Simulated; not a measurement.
**Is this Al4Ag stable against decomposition?**

Theory: DFT PBE, scalar-relativistic, plane waves, PAW. Settings: cutoff 420 eV, Γ-centred meshes spaced at most about 0.3 Å⁻¹, and about 0.25 Å⁻¹ or finer for metals (2π included), Gaussian smearing. No spin polarisation.

Formation energies are uncorrected and refer to the elements' standard structures at the same level.

All energies are static (0 K, no zero-point motion).

The competitors are the elements and 2 reference phases of this chemical system (from databases or known types: AlAg, AlAg3), relaxed at the same level; other known phases may be missing.

The candidate was reached from: NiHg4 type (Im-3m).

```xyz
5
Lattice="-2.9673 2.9673 2.9673 2.9673 -2.9673 2.9673 2.9673 2.9673 -2.9673" Properties=species:S:1:pos:R:3 pbc="T T T"
Al    1.4837    1.4837   -1.4837
Al   -1.4837    1.4837    1.4837
Al    1.4837    1.4837    1.4837
Al    1.4837   -1.4837    1.4837
Ag    0.0000    0.0000    0.0000
```

The lowest competing mixture at this composition:

```tsv
phase	space group	source	share of atoms	ΔE_f (eV/atom)
Al	-	element	0.7333	0.000
AlAg3	R3 (No. 146)	Materials Project	0.2667	-0.084
```

Task: What are the hull's energy here, the candidate's formation energy and its margin?

Result: The hull lies at -0.022 eV/atom, the weighted sum of the last column. The candidate has 0.342 eV/atom, which is 0.36 eV/atom above it. The candidate matches no cell in the subsets of the Crystallography Open Database and the Materials Project at hand. A phase this far over the hull is unlikely to be made.
